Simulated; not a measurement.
Values for one crystal, relaxed and computed with PBEsol (plane waves, PAW); other levels are named.

```yaml
volume_per_atom: 14.42 Å³
electronic_character: metallic (no gap)
Density of states at the Fermi level: 0.24 states/eV per atom (mean over ±0.08 eV)
Bulk modulus (Birch–Murnaghan fit): 203 GPa
zone_centre_stability: no imaginary mode at Γ
Pressure derivative B′: 4.5
Formation energy from the elements (no fitted shifts): -0.48 eV/atom
```

Q: Which compound is it?
(A) Fe3C, P6_322 (Fe on 6g, C on 2c)
(B) TaN, rock salt
(C) WN, P-6m2 (N on 1a, W on 1d)
(D) P2W, C2/m (P on 4i, P on 4i, W on 4i)

A: D, P2W, C2/m (P on 4i, P on 4i, W on 4i)

The first step of the workflow began from a Materials Project structure, measured or hypothetical; the Crystallography Open Database files this formula in space group No. 12, but the cells were not matched. Whether it is the stable phase at ambient conditions was not checked. Symmetry was held in the PBEsol relaxation. No spin polarisation was allowed. The references are the lowest solids computed at this level, not always the standard phases. Spin–orbit coupling is left out wherever it is not named.

Potentials: the earlier of the program's two PAW sets. The files were generated under PBE; for other functionals the program regenerates the frozen cores, and for LDA and PBEsol the local potential too.
